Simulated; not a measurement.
**Calculated field gradients at the nuclei for Sr2Zn3Te2P2O14**

The cell is a computed structure from the Materials Project (it need not be an observed phase), atoms as given.

Space group P2_1/c (No. 14); a = 5.2955, b = 7.9798, c = 15.5320 Å, β = 90.32°.

```csv
site,Wyckoff,site symmetry,x,y,z
Sr,4e,1,0.5012,0.4483,0.2030
Zn5,4e,1,0.9915,0.1076,0.1172
Zn9,2c,-1,0.0000,0.5000,0.0000
Te,4e,1,0.5143,0.2282,0.9923
P,4e,1,0.9536,0.2351,0.3073
O19,4e,1,0.8004,0.1828,0.2238
O23,4e,1,0.2528,0.2603,0.0753
O27,4e,1,0.7052,0.3982,0.0537
O31,4e,1,0.8422,0.4102,0.3305
O35,4e,1,0.8821,0.1067,0.3778
O39,4e,1,0.2399,0.2382,0.2900
O43,4e,1,0.7115,0.0489,0.0399
```

One atom of each set is listed.

Level of theory: DFT, r2SCAN, plane waves and PAW, scalar-relativistic, 500 eV cutoff, Γ-centred 4×3×2 k-points, Fermi–Dirac smearing 0.02 eV.

Conventions: |V_zz| ≥ |V_yy| ≥ |V_xx|, η = (V_xx − V_yy)/V_zz, C_Q = eQV_zz/h.

Sr-87: I = 9/2, Q = 305.0 mb; Zn-67: I = 5/2, Q = 122.0 mb; 17O: I = 5/2, Q = -25.58 mb. Q values from Pyykkö, Mol. Phys. 116, 1328 (2018).

Problem. Give the quadrupolar parameters of the distinct sites.

Solution. 

| site | atoms | first shell | V_zz (10²¹ V/m²) | η | C_Q (MHz) |
| --- | --- | --- | --- | --- | --- |
| Sr | 4 | 8 O at 2.56–2.81 Å | 0.99 | 0.78 | 7.34 |
| Zn5 | 4 | 4 O at 1.96–2.04 Å; also 3 O at 2.94–3.17 Å | 4.13 | 0.30 | 12.2 |
| Zn9 | 2 | 4 O at 1.95–2.17 Å; also 2 O at 2.61 Å | -11.73 | 0.96 | -34.6 |
| Te | 4 | 3 O at 1.91–1.94 Å | -46.7 | 0.18 | – |
| P | 4 | 4 O at 1.54–1.58 Å | 1.49 | 0.93 | – |
| O19 | 4 | 1 P at 1.58 Å, 1 Zn at 2.04 Å, angle 119°; also 2 Sr at 2.66–2.71 Å | 8.49 | 0.46 | -5.25 |
| O23 | 4 | 1 Te at 1.91 Å, 1 Zn at 1.96 Å, angle 131°; also 1 Zn at 2.61 Å, 1 Sr at 2.81 Å | 10.69 | 0.24 | -6.61 |
| O27 | 4 | 1 Te at 1.94 Å, 1 Zn at 1.95 Å, angle 120°; also 1 Sr at 2.59 Å, 1 Zn at 2.94 Å | 9.92 | 0.44 | -6.13 |
| O31 | 4 | 1 P at 1.56 Å, 1 Zn at 1.98 Å, angle 130°; also 1 Sr at 2.69 Å | 9.12 | 0.43 | -5.64 |
| O35 | 4 | 1 P at 1.55 Å, 1 Zn at 2.17 Å, angle 144°; also 1 Sr at 2.70 Å | 8.67 | 0.24 | -5.36 |
| O39 | 4 | 1 P at 1.54 Å; also 2 Sr at 2.56–2.69 Å, 1 Zn at 3.16 Å | 8.58 | 0.07 | -5.30 |
| O43 | 4 | 1 Te at 1.92 Å, 1 Zn at 1.96 Å, angle 118°; also 1 Te at 2.56 Å, 1 Zn at 3.17 Å | 10.76 | 0.55 | -6.66 |

At O19, O31 and O35 V_zz points along the shorter of its two bonds, to P (within 8°) in each case. At Te V_zz stands upright on the plane through its three neighbours (within 3°). At O39 V_zz points along its bond to P (within 2°).

Te, P have no stable isotope with a ground-state quadrupole moment in the table, so no C_Q is given.

At this cell the principal stresses reach 6 GPa in size with r2SCAN, which can matter for small gradients. The largest force is 0.9 eV/Å, so the atoms aren't at the calculated equilibrium and relaxing them would move these values. Without spin–orbit coupling the gradients at and beside Te can be off by some per cent, at some sites by more. With these PAW files V_zz is typically within 2 to 3 % of all-electron values, but misses above 10 % occur on Zn. Where η is near 1 the sign of V_zz means little.

The run behind this (46 atoms in its input) took 13 min of wall time on one thread of Intel Xeon at 2.5 GHz (Skylake/Cascade Lake), with a peak memory of 2.7 GiB. Launch command: `dft run input.yaml --threads 1 --pin off --max-ram 3072MiB --backend cpu --events-out ev --progress --plain --runs-dir out`. The host was shared, so the time is rough. The program was a development build.
